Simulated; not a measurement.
MgO in space group P6_3/mmc (No. 194; Mg on 2c, O on 2d) under volume change, r²SCAN in a plane-wave PAW code, shape and atoms relaxed at each volume.

```json
[
 {"V (Å³/atom)": "10.011", "E − E(relaxed) (meV/atom)": "44.8", "P (GPa)": "15.69", "gap on the k-mesh (eV)": "4.61"},
 {"V (Å³/atom)": "10.341", "E − E(relaxed) (meV/atom)": "18.9", "P (GPa)": "9.65", "gap on the k-mesh (eV)": "4.43"},
 {"V (Å³/atom)": "10.671", "E − E(relaxed) (meV/atom)": "4.5", "P (GPa)": "4.46", "gap on the k-mesh (eV)": "4.26"},
 {"V (Å³/atom)": "11.001", "E − E(relaxed) (meV/atom)": "0.0", "P (GPa)": "0.01", "gap on the k-mesh (eV)": "4.09"},
 {"V (Å³/atom)": "11.332", "E − E(relaxed) (meV/atom)": "4.0", "P (GPa)": "-3.81", "gap on the k-mesh (eV)": "3.94"},
 {"V (Å³/atom)": "11.662", "E − E(relaxed) (meV/atom)": "[?]", "P (GPa)": "[?]", "gap on the k-mesh (eV)": "[?]"},
 {"V (Å³/atom)": "11.992", "E − E(relaxed) (meV/atom)": "[?]", "P (GPa)": "[?]", "gap on the k-mesh (eV)": "[?]"}
]
```

Task: Fill in the missing entries.

Result: 
- 11.992, E − E(relaxed) (meV/atom): 32.9
- 11.992, P (GPa): -9.92
- 11.992, gap on the k-mesh (eV): 3.65
- 11.662, E − E(relaxed) (meV/atom): 15.3
- 11.662, P (GPa): -7.10
- 11.662, gap on the k-mesh (eV): 3.79

Task: What does a third-order Birch–Murnaghan fit give for V₀, B₀ and B′?

Result: V₀ = 11.00 Å³/atom, B₀ = 137 GPa, B′ = 4.1.

Task: How does the gap respond to pressure near equilibrium?

Result: dE_g/d ln V ≈ -5.3 eV, so dE_g/dP = −(dE_g/d ln V)/B₀ ≈ 39 meV/GPa (for the gap sampled on this mesh).

The workflow started from a Materials Project entry (that database holds measured and hypothetical structures alike); the Crystallography Open Database copy checked does not list it. It is not the phase usual at ambient conditions (space group No. 225). The r²SCAN relaxation kept the symmetry of its start; whether a distortion lowers the energy is not shown.

Potentials: the later of the program's two PAW sets.
